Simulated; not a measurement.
Ti:
```
Ti
1.0
    2.90168     0.00000     0.00000
   -1.45084     2.51293     0.00000
    0.00000     0.00000     4.58520
Ti
2
Direct
  0.33333   0.66667   0.25000
  0.66667   0.33333   0.75000
```

Relaxed with PBEsol. Special points in fractions of this cell's reciprocal vectors: Γ (0.000, 0.000, 0.000); M (0.500, 0.000, 0.000); K (0.333, 0.333, 0.000); A (0.000, 0.000, 0.500); L (0.500, 0.000, 0.500); H (0.333, 0.333, 0.500).

List the band energies nearest the Fermi level at these points for the unnamed program at the PBEsol level (PAW).

In eV from the Fermi level; about four levels below and three above (degenerate sets whole), none deeper than 8.9 eV; points with the same levels are listed once.

| k | below | above |
|---|---|---|
| Γ | -6.28 -2.79 | 0.79 0.79 0.89 |
| M | -2.40 -2.29 -1.96 -0.60 | 0.46 0.66 1.24 |
| K | -1.82 -1.43 -1.43 -1.35 | 0.23 0.23 1.57 |
| A | -4.37 -4.37 | 0.09 0.09 0.68 0.68 0.68 0.68 |
| L | -2.66 -2.66 -0.86 -0.86 | 1.42 1.42 1.79 1.79 |
| H | -1.15 -1.15 -0.20 -0.20 | 1.74 1.74 3.33 3.33 |

Space group P6_3/mmc (hcp (Mg type)). The cell was relaxed with PBEsol under the symmetry of its start; of distortions, only those at the zone centre were tested. No spin polarisation was allowed.

Potentials: the earlier of the program's two PAW sets. The files were generated under PBE; for other functionals the program regenerates the frozen cores, and for LDA and PBEsol the local potential too.
